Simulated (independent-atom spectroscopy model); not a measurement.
## Angle-resolved photoemission from 2.1 nm Cu on Al₂O₃

Model calculation of the angle-resolved photoelectron peak ratio of a uniform film on a substrate, with effective attenuation lengths from TPP-2M inelastic mean free paths (nominal band gaps) corrected for elastic scattering by the single-scattering albedo, Dirac-Hartree-Slater cross sections, magic-angle geometry in the dipole approximation. Angles are from the surface normal. Film Cu (8.34 g/cm³) on Al₂O₃ (3.95 g/cm³), photon energy 1486.7 eV, peaks Cu 2p3/2 (film) and O 1s (substrate).

Attenuation lengths: 0.774 nm for the film peak in the film, 1.21 nm for the substrate peak in the film and 2.06 nm in the substrate.

The ratio is R = R∞·[1 − exp(−d/(L_f cos θ))]/exp(−d/(L_s cos θ)), with L_f and L_s the first two lengths and R∞ = 2.426 the ratio of the bulk signals, which holds the third.

```csv
emission angle (°),film/substrate ratio
0,12.9
10,13.3
20,14.6
30,17.2
40,22.8
45,27.7
50,35.7
55,49.7
```
